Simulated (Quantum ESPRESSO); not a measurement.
Field gradients of RbAlF₄ from the PAW reconstruction of the field gradient on a scalar-relativistic PBE ground state (a modified build of Quantum ESPRESSO, JTH datasets). The input of pw.x:

```
&CONTROL
  calculation = 'scf'
  prefix = 'x'
  pseudo_dir = './pseudo'
  outdir = './out'
  tprnfor = .true.
/
&SYSTEM
  ibrav = 0
  nat = 6
  ntyp = 3
  ecutwfc = 45
  ecutrho = 180
  occupations = 'fixed'
  nbnd = 24
/
&ELECTRONS
  conv_thr = 1e-11
/
ATOMIC_SPECIES
Rb 85.468 Rb.GGA_PBE-JTH.UPF
Al 26.982 Al.GGA_PBE-JTH.UPF
F 18.998 F.GGA_PBE-JTH.UPF
CELL_PARAMETERS angstrom
    3.610153800000     0.000000000000     0.000000000000
    0.000000000000     3.610153800000     0.000000000000
    0.000000000000     0.000000000000     6.398786400000
ATOMIC_POSITIONS crystal
Rb     0.000000000000     0.000000000000     0.000000000000
Al     0.500000000000     0.500000000000     0.500000000000
F      0.500000000000     0.500000000000     0.780576933300
F      0.500000000000     0.500000000000     0.219423066700
F      0.500000000000     0.000000000000     0.500000000000
F      0.000000000000     0.500000000000     0.500000000000
K_POINTS automatic
6 6 4 0 0 0
```
The cell was made here from a computed Materials Project entry: strained by +2 % along the unique axis and by -1 % across it, atoms relaxed (PBE without dispersion, pw.x of Quantum ESPRESSO, symmetry kept). The parent is RbAlF4 in P4/mmm; whether this form has been observed was not checked. Stability against distortions was not tested.

Vzz is the sum of three terms, each taken along its main axis: the smooth valence density, the ions (nucleus and frozen core) with the augmentation charges of all other spheres, and the all-electron minus smooth density in the atom's own sphere. The split hangs on the datasets.  Cores are frozen. Against all-electron runs on small test molecules, this scheme's |Vzz| missed by −7 % on Al, −6 to +4 % (−29 % in KF) on F. Rb had no test against all-electron runs.

```
site             smooth valence density  ions and other spheres  own sphere  Vzz (a.u.)
---------------  ----------------------  ----------------------  ----------  ----------
Rb (atom 1)                       0.020                  -0.019           ?           ?
Al (atom 2)                      -0.011                  -0.019           ?           ?
F1 (atoms 3, 4)                  -0.100                   0.217           ?           ?
F2 (atoms 5, 6)                  -0.204                   0.425           ?           ?
```

**Question.** What belongs in the gaps?

**Answer.** 
- Rb (atom 1), own sphere: 0.063
- Rb (atom 1), Vzz (a.u.): 0.064
- Al (atom 2), own sphere: -0.146
- Al (atom 2), Vzz (a.u.): -0.176
- F1 (atoms 3, 4), own sphere: 0.531
- F1 (atoms 3, 4), Vzz (a.u.): 0.648
- F2 (atoms 5, 6), own sphere: 0.996
- F2 (atoms 5, 6), Vzz (a.u.): 1.217
